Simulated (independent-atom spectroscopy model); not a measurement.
Simulated survey. Each area is atoms × Dirac-Hartree-Slater cross section × dipole angular factor (unpolarised light) × TPP-2M mean free path, with flat transmission and tabulated elemental binding energies, so there are no chemical shifts. The TPP-2M gap parameter is set to 0, which shortens the paths if the solid is an insulator. At this photon energy non-dipole terms are ignored and TPP-2M is extrapolated. Listed are full shells bound by more than 14 eV, with kinetic energy above 150 eV and area above 1 % of the strongest (a doublet is listed only if both partners pass the cuts on binding and kinetic energy, and then whole if its stronger partner passes 1 %); Auger lines and the 2s levels of N, O and F are left out, and shallow levels are bands in real solids. Conditions: photon energy 2984.3 eV, 54.7° between source and analyser; density 4.562 g/cm³.

Task: Every element of the compound shows at least one peak. Which elements are present, and in what ratio?

| binding energy (eV) | relative intensity |
| --- | --- |
| 16.8 | 4.1 |
| 19.3 | 2.2 |
| 28.3 | 2.9 |
| 34.3 | 2.3 |
| 51.1 | 3.2 |
| 99.2 | 1.8 |
| 99.8 | 0.92 |
| 102.5 | 20.5 |
| 105.3 | 14.5 |
| 149.7 | 6.2 |
| 196.0 | 25.3 |
| 205.8 | 13.2 |
| 274.7 | 11.6 |
| 398.7 | 15.6 |
| 403.6 | 8.1 |
| 498.0 | 21.0 |
| 836.0 | 100.0 |
| 853.0 | 70.3 |
| 1128.0 | 86.8 |
| 1209.0 | 43.1 |
| 1362.0 | 30.2 |
| 1839.0 | 52.7 |

In this model the signal per atom, relative to the largest, is 1.00 for the peak at 836.0, 0.210 for the peak at 498.0, 0.527 for the peak at 1839.0.

Result: LaScSi. Assignments: 16.8 La 5p3/2, 19.3 La 5p1/2, 28.3 Sc 3p, 34.3 La 5s, 51.1 Sc 3s, 99.2 Si 2p3/2, 99.8 Si 2p1/2, 102.5 La 4d5/2, 105.3 La 4d3/2, 149.7 Si 2s, 196.0 La 4p3/2, 205.8 La 4p1/2, 274.7 La 4s, 398.7 Sc 2p3/2, 403.6 Sc 2p1/2, 498.0 Sc 2s, 836.0 La 3d5/2, 853.0 La 3d3/2, 1128.0 La 3p3/2, 1209.0 La 3p1/2, 1362.0 La 3s, 1839.0 Si 1s. Intensity over signal per atom gives La 100.0/1.00 ≈ 100, Sc 21.0/0.210 ≈ 100, Si 52.7/0.527 ≈ 100, in the ratio 1 : 1 : 1.
